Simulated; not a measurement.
Fast substrates for surface-wave filters

A thin piezoelectric film on a fast substrate raises the frequency that a given finger pitch reaches and keeps the wave at the surface.

The reference row is Si. Isotropic (polycrystal) averages. Wavelength 0.8 μm (twice a pitch of 0.4 μm); target 3.5 GHz. All rows have a gap at this level.

**Data**

Computed with a plane-wave PAW program. v_l, v_t: PBE, elastic tensor, Hill average; density: PBE, relaxed cell.

Definitions used: ν = (v_l² − 2v_t²)/(2(v_l² − v_t²)); v_R ≈ v_t (0.87 + 1.12ν)/(1 + ν); f = v_R/wavelength; pitch = v_R/2f.

```csv
crystal,v_l (km/s),v_t (km/s),density (g/cm³),Poisson ratio,Rayleigh speed (km/s),frequency (GHz),pitch for the target (nm)
"SiC (P6₃mc, hP16)",12.05,7.66,3.17,0.161,6.930,8.66,990
LiCl (rock salt),5.34,3.14,2.06,0.236,2.882,3.60,412
AlP (zinc blende),7.94,4.51,2.30,0.262,4.158,5.20,594
AlN (zinc blende),10.51,6.13,3.19,0.242,5.632,7.04,805
NaF (rock salt),5.60,3.32,2.68,0.229,3.043,3.80,435
CaF2 (fluorite),6.43,3.49,3.10,0.291,3.233,4.04,462
GaP (zinc blende),6.02,3.58,4.01,0.226,3.280,4.10,469
"Si (diamond type), reference",8.69,5.23,2.28,0.216,4.782,5.98,683
Be2C (Fm-3m),14.38,9.67,2.46,0.087,8.606,10.76,1230
Ge3N4 (P6₃/m),7.40,3.93,5.10,0.304,3.648,4.56,521
```

Runs started from generated or typed cells of the structure named: AlP; AlN; CaF2; GaP; Si. Not checked to be the ambient phase: SiC (P6₃mc, hP16). Over 15 meV/atom above the lowest phase of their formula at hand: AlN (24 meV/atom, r²SCAN). Spin–orbit coupling is left out unless named.

**Worked example**

Arithmetic for AlN:

ν = (10.51² − 2 × 6.13²)/(2 × (10.51² − 6.13²)) = 0.242; v_R = 6.13 × (0.87 + 1.12 × 0.242)/(1 + 0.242) = 5.632 km/s; f = 5.632/0.8 = 7.04 GHz; pitch for the target: 500 × 5.632/3.5 = 805 nm.

Worked for Si:

ν = (8.69² − 2 × 5.23²)/(2 × (8.69² − 5.23²)) = 0.216; v_R = 5.23 × (0.87 + 1.12 × 0.216)/(1 + 0.216) = 4.782 km/s; f = 4.782/0.8 = 5.98 GHz; pitch for the target: 500 × 4.782/3.5 = 683 nm.

**Result**

In order of Rayleigh speed, highest first: Be2C (8.606 ± 0.41), SiC (P6₃mc, hP16) (6.930 ± 0.35), AlN (5.632 ± 0.30), Si (4.782 ± 0.25), AlP (4.158 ± 0.22), Ge3N4 (3.648 ± 0.20), GaP (3.280 ± 0.17) ≈ CaF2 (3.233 ± 0.18) ≈ NaF (3.043 ± 0.16) ≈ LiCl (2.882 ± 0.15). The ± follows from allowances picked for this note (v_l 5 %, v_t 5 %, 3 % for the model), carried to first order and added in quadrature; ≈ joins neighbours closer than their two ± added in quadrature. 3 of the 9 others clearly beat the reference on this figure.

The usual expectation is that Rayleigh speed falls with density (speed goes as √(modulus/density), and light-element solids have the best ratio). These rows show no such trend (rank correlation 0.14 over 10 rows); without LiCl it is −0.18.

**Caveats**

Single-crystal speeds depend on cut and direction, and the film changes the speed. Where several phases of a formula are at hand, those over 0.1 eV/atom above the lowest were not drawn (by r²SCAN where it compared them, else by the largest value; a layered or molecular lowest phase counts only with a dispersion term); other phases could lie lower still. The rows are a sample of crystals with v_t over 3 km/s, picked without regard to agreement with measurement. Limits of the draw: gap over 0.3 eV, v_l over 1.45 v_t, v_t over 3 km/s; for moduli and speeds, an anisotropy index under 2.5, no layered crystals; no unfamiliar magnets, and cubic perovskites only if shown or known to be stable. As a rule kept out of such tables: 4f compounds, open-shell compounds run without a Hubbard term, cells found unstable in the tests at hand, cells close to a higher symmetry, and runs set to a pressure or over 12 % in volume from the crystal's fullest run.
